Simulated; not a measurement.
The slice is one period of a {100} plane through atoms; its size isn't given.

Method: r2SCAN (plane waves to 500 eV, PAW, scalar-relativistic). Near the nuclei the fields are pseudised (PAW); where an atom keeps semicore shells as valence, they peak there.

```
|######**==--::..          ..::--==**####|
|####**++==::....          ....::==++**##|
|****++==--::......      ......::--==++**|
|++====--::::..................::::--====|
|----::::::......::::::::::......::::::--|
|::::........::::::------::::::........::|
|............::--====++====--::..........|
|      ....::::==++######++==::::....    |
|        ..::--==##%%@@%%##==--::..      |
|        ..::--++##@@@@@@##++--::..      |
|        ..::--==##%%@@%%##==--::..      |
|      ....::::==++######++==::::....    |
|............::--====++====--::..........|
|::::........::::::------::::::........::|
|----::::::......::::::::::......::::::--|
|++====--::::..................::::--====|
|****++==--::......      ......::--==++**|
|####**++==::....          ....::==++**##|
|######**==--::..          ..::--==**####|
|######**++--::..          ..::--++**####|
```
Scale: ten equal steps from -0.90 (start of ' ') to 1.76 (end of '@'), in the order ' .:-=+*#%@'. Values: log₁₀ of the valence density in e/Å³. The map has 20 points along u (two characters each, u = 0 at the left) and 20 along v (v = 0 in the bottom row). The scale is logarithmic, as a density can span decades between atoms and voids.

```
|xxxxxx@@%%++::..............::++%%@@xxxx|
|xxxx%%%%**--::::----------::::--**%%%%xx|
|@@@@%%**==::::==++******++==::::==**%%@@|
|@@%%**==::--++**####**####**++--::==**%%|
|++++--::--++####**********####++--::--++|
|::::::::++####****++==++****####++::::::|
|....::==**##**++--..  ..--++**##**==::..|
|....--++##****--  xxxxxx  --****##++--..|
|  ..--**##**++..xxxxxxxxxx..++**##**--..|
|  ..--******==  xxxxxxxxxx  ==******--..|
|  ..--**##**++..xxxxxxxxxx..++**##**--..|
|....--++##****--  xxxxxx  --****##++--..|
|....::==**##**++--..  ..--++**##**==::..|
|::::::::++####****++==++****####++::::::|
|++++--::--++####**********####++--::--++|
|@@%%**==::--++**####**####**++--::==**%%|
|@@@@%%**==::::==++******++==::::==**%%@@|
|xxxx%%%%**--::::----------::::--**%%%%xx|
|xxxxxx@@%%++::..............::++%%@@xxxx|
|xxxxxx@@@@++::....      ....::++@@@@xxxx|
```
Scale: ten equal steps from 0.13 (start of ' ') to 0.55 (end of '@'), in the order ' .:-=+*#%@'. Values: electron localisation function (ELF). The map has 20 points along u (two characters each, u = 0 at the left) and 20 along v (v = 0 in the bottom row). Points within 0.5 Å of a nucleus are blanked (x), as the pseudised field means little there.

### Question
Which relaxed crystal do these maps come from?
A. MgO (rock salt)
B. hypothetical YSi (rock salt)
C. hypothetical PdGe (rock salt)

### Answer
C, hypothetical PdGe (rock salt). Atoms on the slice: Ge at (0.50, 0.50); Pd at (0.00, 0.00)

All were relaxed with their symmetry unable to fall. PdGe is run without spin polarisation. PdGe was placed on the rocksalt prototype; in this space group it isn't among the measured cells at hand, so it is a hypothetical phase, unless it forms under other conditions; the measured ambient cells at hand have space group No. 62. YSi is run without spin polarisation. YSi was placed on the rocksalt prototype; in this space group it isn't among the measured cells at hand, so it is a hypothetical phase, unless it forms under other conditions.
